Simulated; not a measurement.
Polymorphs of NaCl, each relaxed with the unnamed program at the PBEsol level (PAW):

A: NiAs type (P6_3/mmc)
a = 3.857 Å, b = 3.857 Å, c = 6.985 Å, α = 90.00°, β = 90.00°, γ = 120.00°

```json
[
 {"atom": "Na", "site": "2d", "symmetry": "-6m2", "x": "0.6667", "y": "0.3333", "z": "0.2500"},
 {"atom": "Cl", "site": "2a", "symmetry": "-3m.", "x": "0.0000", "y": "0.0000", "z": "0.0000"}
]
```

B: CsCl type (Pm-3m)
a = 3.4469 Å, b = 3.4469 Å, c = 3.4469 Å, α = 90.00°, β = 90.00°, γ = 90.00°

```csv
atom,site,symmetry,x,y,z
Na,1a,m-3m,0.0000,0.0000,0.0000
Cl,1b,m-3m,0.5000,0.5000,0.5000
```

C: rock salt (Fm-3m)
a = 5.6020 Å, b = 5.6020 Å, c = 5.6020 Å, α = 90.00°, β = 90.00°, γ = 90.00°

```json
[
 {"atom": "Na", "site": "4a", "symmetry": "m-3m", "x": "0.0000", "y": "0.0000", "z": "0.0000"},
 {"atom": "Cl", "site": "4b", "symmetry": "m-3m", "x": "0.5000", "y": "0.5000", "z": "0.5000"}
]
```

Q: Rank these by energy per atom at 0 K (lowest first), as PBEsol gives it.

A: C (+0 meV/atom), A (+56 meV/atom), B (+135 meV/atom)

Q: Give each one's gap.

A: A 4.38 eV; B 4.00 eV; C 5.01 eV.

Not the usual ambient phase: A; B. Unstable at this level: B. All cells were relaxed under the symmetry of their starts (and spin orders); stability against distortions was not tested throughout.

Energies hold the estimated change up to a 700 eV cutoff; steps of a few meV lie near the error of the meshes.

Potentials: the later of the program's two PAW sets.
